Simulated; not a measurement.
Sb$_{2}$S$_{3}$:
```cif
data_S12Sb8
_chemical_formula_sum 'Sb8 S12'
_space_group_name_H-M_alt 'P 1'
_space_group_IT_number 1
_cell_length_a 11.52795
_cell_length_b 3.83929
_cell_length_c 11.24833
_cell_angle_alpha 90.000
_cell_angle_beta 90.000
_cell_angle_gamma 90.000
loop_
_space_group_symop_operation_xyz
  'x, y, z'
loop_
_atom_site_label
_atom_site_type_symbol
_atom_site_fract_x
_atom_site_fract_y
_atom_site_fract_z
_atom_site_occupancy
Sb1 Sb 0.46974 0.25000 0.32646 1
Sb2 Sb 0.03026 0.75000 0.82646 1
Sb3 Sb 0.96974 0.25000 0.17354 1
Sb4 Sb 0.53026 0.75000 0.67354 1
Sb5 Sb 0.35347 0.75000 0.03454 1
Sb6 Sb 0.14653 0.25000 0.53454 1
Sb7 Sb 0.85347 0.75000 0.46546 1
Sb8 Sb 0.64653 0.25000 0.96546 1
S1 S 0.29627 0.25000 0.19005 1
S2 S 0.20373 0.75000 0.69005 1
S3 S 0.79627 0.25000 0.30995 1
S4 S 0.70373 0.75000 0.80995 1
S5 S 0.54932 0.75000 0.12185 1
S6 S 0.95068 0.25000 0.62185 1
S7 S 0.04932 0.75000 0.37815 1
S8 S 0.45068 0.25000 0.87815 1
S9 S 0.37599 0.75000 0.43882 1
S10 S 0.12401 0.25000 0.93882 1
S11 S 0.87599 0.75000 0.06118 1
S12 S 0.62401 0.25000 0.56118 1
```

Relaxed with r²SCAN+D4.

Task: Which orbitals make up the states near the band edges in DFT-r²SCAN+D4 with PAW potentials?

Result: Top 1 eV of the valence band: S 3p 75 %, Sb 5s 13 %, Sb 5p 9 %. Bottom 1 eV of the conduction band: Sb 5p 59 %, S 3p 24 %, S 3s 8 %, outside the projected shells 6 %. Projections are on Löwdin-orthogonalised atomic valence shells; empty p or d shells of many metals are not among them.

Task: Tabulate the density of states.

Result: States/eV per cell of 20 atoms, in 0.25 eV bins, energy from the valence-band maximum.

```
E (eV)  total   S 3p  Sb 5p  Sb 5s
------  -----  -----  -----  -----
-7.85    4.74   1.02   0.20   2.45
-7.60    2.24   0.47   0.09   1.15
-7.35    1.47   0.29   0.04   0.77
-7.10    2.00   0.38   0.07   1.01
-6.85    3.00   0.59   0.12   1.47
-6.60    1.35   0.27   0.03   0.64
-6.35    0.29   0.06   0.00   0.13
-6.10    0.00   0.00   0.00   0.00
-5.85    0.00   0.00   0.00   0.00
-5.60    2.70   1.55   1.02   0.01
-5.35    9.03   5.26   3.35   0.04
-5.10    4.64   2.75   1.72   0.03
-4.85    7.08   4.26   2.40   0.11
-4.60   16.26   9.96   5.45   0.28
-4.35   12.46   7.84   4.03   0.16
-4.10   10.81   6.83   3.42   0.16
-3.85   14.47   9.17   4.52   0.28
-3.60   12.49   8.05   3.87   0.18
-3.35   16.47  10.64   4.92   0.33
-3.10   13.59   8.97   3.72   0.35
-2.85   16.75  11.26   4.30   0.47
-2.60   12.91   8.92   3.14   0.35
-2.35   13.61   9.59   3.03   0.44
-2.10   14.53  10.83   2.74   0.40
-1.85   10.42   8.62   1.21   0.20
-1.60   18.40  16.15   1.30   0.46
-1.35   16.04  13.78   1.13   0.69
-1.10   15.67  12.82   1.41   1.02
-0.85   11.84   9.20   1.12   1.20
-0.60   19.19  14.22   1.84   2.61
-0.35   15.03  10.98   1.38   2.28
-0.10    3.61   2.64   0.26   0.62
0.15     0.00   0.00   0.00   0.00
0.40     0.00   0.00   0.00   0.00
0.65     0.00   0.00   0.00   0.00
0.90     0.00   0.00   0.00   0.00
1.15     0.00   0.00   0.00   0.00
1.40     0.00   0.00   0.00   0.00
1.65     1.49   0.24   0.92   0.05
1.90     5.34   1.13   3.22   0.18
2.15    11.97   2.87   7.00   0.37
2.40    11.39   2.89   6.63   0.27
2.65    11.01   2.98   6.47   0.22
2.90    19.02   5.47  11.04   0.35
3.15    15.87   4.80   9.00   0.28
3.40    15.63   4.86   8.78   0.26
3.65    15.90   4.95   8.92   0.25
3.90    11.49   3.70   6.27   0.18
4.15    13.22   4.38   7.10   0.21
4.40    14.51   4.80   7.60   0.22
4.65    10.19   3.37   5.22   0.15
4.90    10.29   3.35   5.27   0.11
5.15     9.41   2.61   4.05   0.07
5.40    14.37   3.90   5.93   0.15
5.65     4.91   1.13   1.64   0.06
5.90     2.92   0.38   0.44   0.01
6.15     8.39   0.97   0.97   0.03
6.40     3.29   0.37   0.36   0.01
```

Space group Pnma. Symmetry was held in the r²SCAN+D4 relaxation. Spin–orbit coupling is left out wherever it is not named.

Potentials: the later of the program's two PAW sets.
